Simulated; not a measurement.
BeSe (zinc blende), conventional cell a = 5.162 Å, b = 5.162 Å, c = 5.162 Å, α = 90.00°, β = 90.00°, γ = 90.00°. The calculation uses the primitive cell of 2 atoms, to which meshes and values per cell refer.

The volume is varied about the relaxed value V₀ at fixed cell shape. Symmetry pins the atoms to their sites.

These are r2SCAN (plane waves to 500 eV, PAW, scalar-relativistic) values and carry that method's errors. k mesh 11×11×11 (Γ-centred), Fermi-Dirac smearing 0.05 eV. Energies are smeared free energies. BeSe was relaxed with its symmetry unable to fall. The zero of ΔE is the relaxed starting cell.

```csv
V (Å³/atom),ΔE (meV/atom)
14.441,145.0
14.991,87.5
15.541,46.5
16.091,19.6
16.642,4.6
17.192,0.0
17.742,4.1
18.292,15.8
18.842,33.9
19.392,57.5
19.942,85.8
```

What is the fitted pressure derivative B₀′?

3.8.

What bulk modulus B₀ follows from a third-order Birch-Murnaghan fit?

79.7 GPa. Check by three points about V = 17.192 Å³/atom, step 0.550: d²E/dV² ≈ (4.6 − 2·0.0 + 4.1) meV / 0.550² = 0.0287 eV/Å⁶, and V·d²E/dV² × 160.2 = 79.2 GPa.

(Under strain, the slope of the energy per volume gives the stress and its curvature an elastic modulus.)
